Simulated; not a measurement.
One crystal and one scan (frozen-phonon scan) at two levels, PBEsol (plane waves to 420 eV, PAW, scalar-relativistic) and PBE (plane waves to 420 eV, PAW, scalar-relativistic), each from its own relaxed cell and on its own mesh. The cell shown is that of PBEsol.

Relaxed hypothetical Au (diamond):

```
Au
1.0
    0.00000     6.02503     6.02503
    3.01252     0.00000     3.01252
    3.01252     3.01252     0.00000
Au
4
Cartesian
  4.51877   4.51877   4.51877
  4.51877   7.53129   7.53129
  3.01252   3.01252   3.01252
  3.01252   6.02503   6.02503
```

The atoms are displaced by Q × the pattern below (from a DFPT mode at L = (0.5, 0.0, 0.0), largest move 1; Q in Å), at fixed cell. It is one choice among 2 degenerate patterns. (q is in reciprocal vectors of the primitive cell; the cell shown is doubled to hold the pattern.)

```csv
atom,x,y,z
Au1,-0.285,0.520,-0.805
Au2,0.285,-0.520,0.805
Au3,-0.285,0.520,-0.805
Au4,0.285,-0.520,0.805
```

Au was placed on the diamond prototype; in this space group it isn't among the measured cells at hand, so it is a hypothetical phase, unless it forms under other conditions; the measured ambient cells at hand have space group No. 225. Au was relaxed with its symmetry unable to fall. Spin-orbit coupling is left out, though Au is heavy. With partly filled bands, energies and forces of such displacements shift with the k mesh and the smearing. Percentages come from the unrounded values.

Results of PBEsol:

| Property | Value |
|---|---|
| Lattice constant a (Å) | 6.025 |
| Depth of the well (fit) (meV/cell) | 97 |
| Harmonic wavenumber from the curvature (finite differences) (cm⁻¹ (negative: imaginary)) | -28 |
| Shape of the curve | a double well: the undisplaced structure is a maximum between two minima |

Q: What does PBE give for the same quantities?

A: 
```csv
quantity,PBE,PBEsol − PBE
Lattice constant a (Å),6.162,-0.137 (-2.2 %)
Depth of the well (fit) (meV/cell),57,+40 (+69 %)
Harmonic wavenumber from the curvature (finite differences) (cm⁻¹ (negative: imaginary)),-23,-5 (-21 %)
```

PBEsol gives the higher value for: depth of the well. PBEsol gives the lower value for: lattice constant a; harmonic wavenumber from the curvature. Both give the same shape of the curve: a double well: the undisplaced structure is a maximum between two minima.

(A displaced cell: forces are minus the slopes of the energy, force constants its curvatures, and phonons follow from these.)
